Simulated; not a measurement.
ZrO in space group P-62m (No. 189; Zr on 1a, Zr on 2d, O on 3f), plane-wave PAW PBEsol, all energies at zero smearing, with the estimated change up to a 700 eV cutoff added, with one set of potentials and settings (totals compare only within such a set). Cell of 6 atoms (3 Zr, 3 O): -14077.592 eV.

```csv
element,reference phase,E (eV/atom)
Zr,"Cmmm, 3 atoms in the cell",-4128.6684
O,"C2/m, 4 atoms in the cell, spin-polarised",-558.3609
```

Formation energy per atom, worked out: (-14077.592 − 3×(-4128.6684) − 3×(-558.3609))/6 = -2.751 eV/atom (-265 kJ per mol of atoms), at 0 K, without zero-point energy or fitted corrections.

The start of the workflow was typed in or built on a structure type; neither database checked (COD, Materials Project) lists it. COD files the formula under space group No. 225. Its standing as an ambient phase is unchecked. The PBEsol relaxation kept the symmetry of its start; whether a distortion lowers the energy is not shown. The run is not spin-polarised. The references are the lowest solids computed at this level, not always the standard phases (solids in place of the gases).

Potentials: the earlier of the program's two PAW sets. The files were generated under PBE; for other functionals the program regenerates the frozen cores, and for LDA and PBEsol the local potential too.
